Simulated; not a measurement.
Here is the system:

RuSe2:
```
RuSe2
1.0
    5.99785     0.00000     0.00000
    0.00000     5.99785     0.00000
    0.00000     0.00000     5.99785
Ru Se
4 8
Direct
  0.00000   0.50000   0.50000
  0.50000   0.50000   0.00000
  0.50000   0.00000   0.50000
  0.00000   0.00000   0.00000
  0.37914   0.12086   0.87914
  0.62086   0.87914   0.12086
  0.12086   0.87914   0.37914
  0.87914   0.12086   0.62086
  0.87914   0.37914   0.12086
  0.12086   0.62086   0.87914
  0.62086   0.62086   0.62086
  0.37914   0.37914   0.37914
```

This is the PBE-relaxed structure.

Question: All from PBE (plane waves, PAW), unless another level is named. Give the smallest direct gap on the standard path.

Answer: 0.61 eV.

Question: Next, the band gap?

Answer: 0.26 eV (indirect).

Question: Predict the formation energy from the elements (no fitted shifts).

Answer: -0.42 eV/atom.

Question: What about the conduction-band minimum?

Answer: at Γ.

Question: And the valence-band maximum?

Answer: on the Γ–X line, 82 % of the way from Γ.

Space group Pa-3. The first step of the workflow began from a Materials Project structure, measured or hypothetical; the Crystallography Open Database files this formula in space group No. 205, but the cells were not matched. Its standing as an ambient phase is unchecked. The PBE relaxation kept the symmetry of its start; its stability against distortions is not shown here. The run is not spin-polarised. The references are the lowest solids computed at this level, not always the standard phases. Spin–orbit coupling is left out wherever it is not named.

Potentials: the earlier of the program's two PAW sets.
